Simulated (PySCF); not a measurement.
A molecule has these computed properties:

```
Item                                                                                                  Value
-----------------------------------------------------------------------------------------------  ----------
highest occupied level (PBE/def2-TZVP, PySCF; gas phase, geometry B3LYP-D3(BJ)/def2-SVP)           -4.75 eV
orbital gap (M06-2X/def2-TZVP, PySCF; gas phase, geometry B3LYP-D3(BJ)/def2-SVP)                    7.30 eV
mean static polarisability (M06-2X/def2-TZVP, PySCF; gas phase, geometry B3LYP-D3(BJ)/def2-SVP)  78.3 bohr³
mean static polarisability (PBE/def2-TZVP, PySCF; gas phase, geometry B3LYP-D3(BJ)/def2-SVP)     81.7 bohr³
dipole moment (PBE/def2-TZVP, PySCF; gas phase, geometry B3LYP-D3(BJ)/def2-SVP)                      0.08 D
highest occupied level (M06-2X/def2-TZVP, PySCF; gas phase, geometry B3LYP-D3(BJ)/def2-SVP)        -6.90 eV
dipole moment (M06-2X/def2-TZVP, PySCF; gas phase, geometry B3LYP-D3(BJ)/def2-SVP)                   0.34 D
orbital gap (PBE/def2-TZVP, PySCF; gas phase, geometry B3LYP-D3(BJ)/def2-SVP)                       3.43 eV
```

Problem. Identify it.
A) C4H7FSi (SMILES F[C@]1([SiH3])C=CC1)
B) C2H5FO2Si (SMILES FC1([SiH3])OCO1)
C) C2H6ClFOSi (SMILES CC[Si](O)(F)Cl)
D) C6H6O (SMILES C=C=C1C=COC1)

Solution. D, C6H6O (SMILES C=C=C1C=COC1). The others differ: C2H6ClFOSi (SMILES CC[Si](O)(F)Cl) has orbital gap 7.27 eV (PBE/def2-TZVP, PySCF) and highest occupied level -7.63 eV (PBE/def2-TZVP, PySCF); C2H5FO2Si (SMILES FC1([SiH3])OCO1) has orbital gap 5.91 eV (PBE/def2-TZVP, PySCF) and highest occupied level -6.57 eV (PBE/def2-TZVP, PySCF); C4H7FSi (SMILES F[C@]1([SiH3])C=CC1) has orbital gap 4.98 eV (PBE/def2-TZVP, PySCF; gas phase, geometry PBE0-D3(BJ)/def2-SVP) and highest occupied level -6.45 eV (PBE/def2-TZVP, PySCF; gas phase, geometry PBE0-D3(BJ)/def2-SVP).
